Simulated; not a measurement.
With DFT-r²SCAN with PAW potentials, LiGaO2 in the trigonal phase (R-3m; Ga on 3a, Li on 3b, O on 6c) relaxes to a = 2.908 Å, c = 14.407 Å. Ga has 6 nearest neighbours from 2.00 Å (octahedral); Li has 6 nearest neighbours from 2.14 Å (octahedral); O has 6 nearest neighbours from 2.00 Å (octahedral). Against the elements it lies at -2.16 eV/atom, with no fitted shifts.

The Kohn–Sham gap is 4.88 eV (indirect). The electron mass is 0.37, 0.37, 0.56 mₑ (principal values). The hole mass is 0.71, 2.6, 7.3 mₑ (principal values).

The bulk modulus is 135 GPa. The relaxed-ion elastic constants in GPa are C11 = 361, C12 = 104, C13 = 41.3, C14 = -26.2, C33 = 226, C44 = 56.0. The elastic constants imply a Debye temperature near 661 K.

The cell is a constructed one: a structure type filled with these elements; the Crystallography Open Database copy checked does not list it. COD files the formula under space group No. 33, so this cell is another polymorph or a model. Whether it is the stable phase at ambient conditions was not checked. The cell was relaxed with r²SCAN under the symmetry of its start; its stability against distortions is not shown here. The references are the lowest solids computed at this level, not always the standard phases (solids in place of the gases). Scalar-relativistic: spin–orbit coupling is off unless named, which matters more the heavier the elements.

Potentials: the later of the program's two PAW sets.
